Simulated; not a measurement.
Unnamed-code input:

Unnamed-code input:
```yaml
crystal:
  lattice:
    - [4.4726722524, 0.0, 0.0]
    - [0.0, 4.4726722524, 0.0]
    - [0.0, 0.0, 4.4726722524]
  atoms:
    - { symbol: Zr, position: [0.0, 0.5, 0.5] }
    - { symbol: Zr, position: [0.5, 0.0, 0.5] }
    - { symbol: Zr, position: [0.5, 0.5, 0.0] }
    - { symbol: Tl, position: [0.0, 0.0, 0.0] }
kpoints:
  mp_grid: { grid: [9, 9, 9] }
hamiltonian:
  xc: r2scan
  pseudopotentials: { kind: paw }
scf:
  occupations: { method: gaussian, width: 0.1 }
relax:
  f_tol: 0.01
  max_steps: 60
  cell: { stress_tol: 0.008 }
output: { eigenvalues: true }
```

Output (shortened):

```
Relaxation: its limit of steps is 60 (relax.max_steps)
Pseudopotentials: kind: paw
Pseudopotential: Zr, paw, valence charge 12
Pseudopotential: Tl, paw, valence charge 13
Functional definition: r2SCAN
Crystal: 4 atoms, lattice volume = 89.475 Å³
Basis set: ecut = 500 eV, 2301 PW (Γ), exchange–correlation on 144×144×144 points (64 copies of the dense FFT grid, shifted against one another)
Bands: 30, of which v1, the nominal top of the filled ones, is band 25 counted from 1 (24 counted from 0)
Symmetry: 48 space group operations
Space group: Pm-3m (ITA 221), of the structure as read, at distance tolerance 4.5e-5 Å
k-points: 35 of 729
PAW frozen core: Zr, regenerated for the run's functional
PAW frozen core: Tl, regenerated for the run's functional
Initial wavefunctions: pseudopotential atomic-orbital guess
Eigensolver: davidson
Functional: x = r2scan, c = r2scan; τ floored in thin density (d = 2e-4 eV/Å³)
all-band conjugate gradients solve this SCF's bands
SCF 1 converged in 7 iterations: F = -24044.311159 eV  dr2 = 7.51e-9
relax step   1: F+E_penalty+E_count = -24044.31115919 eV  Δ(F+E_penalty+E_count) = +0.000e0 eV  max|allowed force component| = 0.0 eV/Å  Δτ_max = 0.0000 Å  P = +0.042 GPa  Ω = 89.475 Å³  (7 SCF iters, dr2 threshold 1.00e-7 eV, accepted)
density extrapolation: transplant  |δρ|_rms = 2.997e-2 e/Å³  SAD shift = 7.571e-4 e/Å³
Crystal: 4 atoms, lattice volume = 89.565 Å³
Initial density: handed on by an earlier stage of this run
Initial wavefunctions: those handed on with the density
SCF 2 converged in 5 iterations: F = -24044.311117 eV  dr2 = 6.44e-10
relax step   2: F+E_penalty+E_count = -24044.31111650 eV  Δ(F+E_penalty+E_count) = +4.269e-5 eV  max|allowed force component| = 0.0 eV/Å  Δτ_max = 0.0000 Å  P = -0.060 GPa  Ω = 89.565 Å³  energy of the carried Pulay correction = -3.758e-5 eV  (5 SCF iters, …
density extrapolation: transplant  |δρ|_rms = 2.996e-2 e/Å³  SAD shift = 4.462e-4 e/Å³
Crystal: 4 atoms, lattice volume = 89.512 Å³
SCF 3 converged in 8 iterations: F = -24044.311149 eV  dr2 = 1.41e-13
relax step   3: F+E_penalty+E_count = -24044.31114863 eV  Δ(F+E_penalty+E_count) = +1.056e-5 eV  max|allowed force component| = 0.0 eV/Å  Δτ_max = 0.0000 Å  P = +0.000 GPa  Ω = 89.512 Å³  energy of the carried Pulay correction = -1.543e-5 eV  (8 SCF iters, accepted)
Crystal: 4 atoms, lattice volume = 89.512 Å³
Initial wavefunctions: pseudopotential atomic-orbital guess (no wavefunctions were taken with the density)
SCF 4 converged in 5 iterations: F = -24044.311161 eV  dr2 = 7.79e-13
relax step   4: F+E_penalty+E_count = -24044.31116117 eV  Δ(F+E_penalty+E_count) = -1.254e-5 eV  max|allowed force component| = 0.0 eV/Å  Δτ_max = 0.0000 Å  P = +0.000 GPa  Ω = 89.512 Å³  stress off target by 1.18e-4 GPa  SCF on the basis re-selected at this …
SCF converged after 5 iterations
Stability not checked: this state was not tested for a lower state beside it, because too few of the mixer's solves of this state at the end of the SCF gave a …
Free energy (F): -24044.311161 eV
Harris-Foulkes:  -24044.311161 eV  (|F-HF|=0.00e0)
Internal energy: -24044.294751 eV  (E = F + TS)
E sigma→0 (E₀):  -24044.302956 eV
Entropy (-TS):   -0.016410 eV (-4.103 meV/atom)
Fermi energy:    14.457161 eV
--- Per-component energies (eV) ---
  E_band       = -249.388095
  E_kinetic    = 1335.287335
  E_local      = -2550.205172  (includes V_loc(G=0)·N_el)
  E_nonlocal   = 556.891702
  E_hartree    = 838.811068
  E_xc         = -684.171409
  E_vxc        = -789.135779  (∫ρ·V_xc dr)
  E_paw        = -19109.246360  (= ΣΔE_a)
  E_vpaw       = -529.581976  (= ΣTr[D̂ρ^β])
  E_aug_tail   = 0.000045  (compensation charges beyond the density's cutoff)
  E_vtau       = 49.733617  (kinetic-family band-sum trace: ∫τ·v_τ [+ j·A + Jᵃ·Aᵃ] dr)
  E_ewald      = -4432.207497
  E_core_change = 0.545536  (= ΣΔE_core)
  E_smearing   = -0.016410  (= −TS)
  E_closure    =  0.000000  (closes the sum)
  Σ components = -24044.311161   (vs F -24044.311161, Δ=0.00e0)
--- Forces (eV/Å), atoms counted from 1 ---
  atom   1  Zr     0.00000000     0.00000000     0.00000000
  atom   2  Zr     0.00000000     0.00000000     0.00000000
  atom   3  Zr     0.00000000     0.00000000     0.00000000
  atom   4  Tl     0.00000000     0.00000000     0.00000000
  max |Σ_I F_I| component: 0.0 eV/Å
--- Stress (GPa, compression-positive) ---
        0.000118       0.000000       0.000000
        0.000000       0.000118       0.000000
        0.000000       0.000000       0.000118
  P = ⅓ Tr σ = 0.0001 GPa (0.001 kbar)
  The stress holds the Pulay correction. Without it, at fixed plane waves, as pw.x and ABINIT print it: P = -0.0666 GPa
  The stress includes an estimate of the error left by incomplete SCF convergence (largest component 0.0000 GPa).
--- Band table (eV; the first three rows and the last of 35) ---
  k-point 0: bands = ["-36.0119", "-35.8336", "-35.8336", "-13.6734", "-13.6734", "-13.6734", "-13.2558", "-13.2558", "-13.2558", "-12.8778", "-12.8778", "-12.8778", "2.4707", "2.4707", "2.5088", "2.5088", "2.5088", "5.4719", "10.7114", "13.0085", "13.0085", …
  k-point 1: bands = ["-36.0071", "-35.8384", "-35.8335", "-13.6605", "-13.6605", "-13.6552", "-13.2607", "-13.2607", "-13.2583", "-12.9034", "-12.8875", "-12.8875", "2.4784", "2.4854", "2.5102", "2.5172", "2.5172", "5.5827", "10.8015", "12.7234", "13.0760", …
  k-point 2: bands = ["-35.9936", "-35.8519", "-35.8334", "-13.6248", "-13.6248", "-13.6031", "-13.2759", "-13.2759", "-13.2648", "-12.9744", "-12.9123", "-12.9123", "2.4979", "2.5138", "2.5226", "2.5385", "2.5385", "5.8981", "10.9568", "12.0625", "13.0265", …
  k-point 34: bands = ["-35.8954", "-35.8900", "-35.8900", "-13.8199", "-13.6685", "-13.6654", "-13.6654", "-13.0166", "-13.0166", "-13.0123", "-12.8398", "-12.8398", "2.4877", "2.4877", "2.4882", "2.6478", "2.6478", "6.9088", "12.0704", "12.3781", "12.3781", …
  band table: 30 of 30 bands, residual norms ≤ 1.0e-3 eV
--- Relaxed structure (3 steps of the walk, 2 accepted, 1 SCFs on fresh bases) ---
  F+E_penalty+E_count = -24044.31116117 eV   max|allowed force component| = 0.0 eV/Å   (the final SCF, on the basis selected at the relaxed cell)
to start a new deck from the relaxed geometry:
  cell:  # Å, volume = 89.5119 Å³
    - [4.473288893092135, 0.0, 0.0]
    - [0.0, 4.473288893092135, 0.0]
    - [0.0, 0.0, 4.473288893092135]
  atoms:
    - { symbol: Zr, position: [-3.1605442696840214e-48, 0.5, 0.5] }
    - { symbol: Zr, position: [0.5, 4.65061059556042e-47, 0.5] }
    - { symbol: Zr, position: [0.5, 0.5, 4.079456916262686e-49] }
    - { symbol: Tl, position: [-4.06925827397203e-47, -8.974805215777911e-48, -1.223837074878806e-48] }
```

Cost: about 50 core-seconds (a rough figure) on shared cores.

The workflow started from a Materials Project entry (that database holds measured and hypothetical structures alike); the Crystallography Open Database copy checked does not list it. With Zr and Tl taken as one species the cell has the higher symmetry Fm-3m, so it may be an ordered model of a mixed-site phase. Whether it is the stable phase at ambient conditions was not checked. The cell was relaxed with r²SCAN under the symmetry of its start; whether a distortion lowers the energy is not shown. The run is not spin-polarised. Spin–orbit coupling is left out wherever it is not named.

Potentials: the later of the program's two PAW sets.

The unnamed code is a plane-wave DFT program.
